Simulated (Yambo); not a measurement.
Yambo run on PbS (space group Cmcm, No. 63). The wavefunctions are PBE (stringent potentials; Quantum ESPRESSO, PseudoDojo norm-conserving, 88 Ry, no spin-orbit coupling) ones on a 4×4×2 mesh (28 occupied bands); a = b = 6.1607 Å, c = 4.2679 Å, α = β = 90.00°, γ = 141.06°.

Yambo input:

```
rim_cut
HF_and_locXC
RandQpts= 1000000
RandGvec= 1 Ry
EXXRLvcs= 88 Ry
VXCRLvcs= 352 Ry
% QPkrange
 1 | 1 | 28 | 29 |
 2 | 2 | 28 | 29 |
 6 | 6 | 28 | 29 |
 13 | 13 | 28 | 29 |
%
```

k points by index: 1 = Γ, 2 = (0, 0, -0.5), 6 = (0, -0.5, -0.5), 13 = (-0.5, -0.5, 0).

Table of the .hf output:

```
#    K-point    Band    Eo [eV]    Ehf [eV]    Vxc [eV]    Vnlxc [eV]
#
    1    28    -0.594344    -3.090354    -12.94569    -15.44170
    1    29    4.590182    8.995989    -11.55605    -7.150242
    2    28    0.000000    -1.606153    -13.52398    -15.13013
    2    29    1.814066    5.245686    -10.69246    -7.260843
    6    28    -1.399918    -4.083264    -12.67473    -15.35808
    6    29    3.375531    7.314469    -10.89108    -6.952145
    13    28    -0.578219    -2.771776    -12.90578    -15.09934
    13    29    1.274110    4.501753    -10.80192    -7.574280
```
Exchange alone, without screening.

Geometry relaxed with PBE+D3(BJ).

This is not the ordinary phase of the substance; no match was found in the copy of COD used, and its stability was not checked.
